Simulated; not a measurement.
# Property card for Bi2KTe3

Bi2KTe3:
```cif
data_Bi2KTe3
_chemical_formula_sum 'Te3 Bi2 K1'
_space_group_name_H-M_alt 'P 1'
_space_group_IT_number 1
_cell_length_a 4.70047
_cell_length_b 4.70047
_cell_length_c 11.06836
_cell_angle_alpha 90.000
_cell_angle_beta 90.000
_cell_angle_gamma 120.000
loop_
_space_group_symop_operation_xyz
  'x, y, z'
loop_
_atom_site_label
_atom_site_type_symbol
_atom_site_fract_x
_atom_site_fract_y
_atom_site_fract_z
_atom_site_occupancy
Te1 Te 0.33333 0.66667 0.70106 1
Bi1 Bi 0.66667 0.33333 0.84279 1
Te2 Te 0.00000 0.00000 0.00000 1
Bi2 Bi 0.33333 0.66667 0.15721 1
Te3 Te 0.66667 0.33333 0.29894 1
K1 K 0.00000 0.00000 0.50000 1
```

Space group P-3m1 (No. 164); conventional cell a = 4.700 Å, b = 4.700 Å, c = 11.068 Å, α = 90.00°, β = 90.00°, γ = 120.00°.

Method: PBE+D3(BJ) in a plane-wave PAW code. The cell and atoms are relaxed at this level. Other levels are named where they apply.

**Cell and energy**

- Volume per atom = 35.30 Å³
- Density = 6.59 g/cm³
- Formation energy from the elements (no fitted shifts) = -0.41 eV/atom

**Electronic structure**

* **Electronic character**: metallic (no gap)
* **Density of states at the Fermi level**: 0.48 states/eV per atom (mean over ±0.08 eV)
* **Gap with spin–orbit coupling**: none (metallic)

**Mechanics**

Bulk modulus (Birch–Murnaghan fit): 29.9 GPa
Pressure derivative B′: 4.5

**Phonons**

* **Highest zone-centre frequency**: 127 cm⁻¹
* **Zone-centre stability**: no imaginary mode at Γ

**Charges**

* **Bader charges**: Te -0.74 to -0.56, Bi +0.64, K +0.76 e

A made-up cell: these elements were put on the sites of a structure type; neither database checked (COD, Materials Project) lists it. Whether it is the stable phase at ambient conditions was not checked. The cell was relaxed with PBE+D3(BJ) under the symmetry of its start. With an odd number of electrons in the cell and no spin polarisation, the count alone makes it a metal. As this level gives no gap, phonon frequencies hold no LO–TO term and depend on the k-mesh and smearing (Fermi–Dirac, 0.1 eV here). The references are the lowest solids computed at this level, not always the standard phases. Spin–orbit coupling is left out wherever it is not named.

Potentials: the later of the program's two PAW sets.
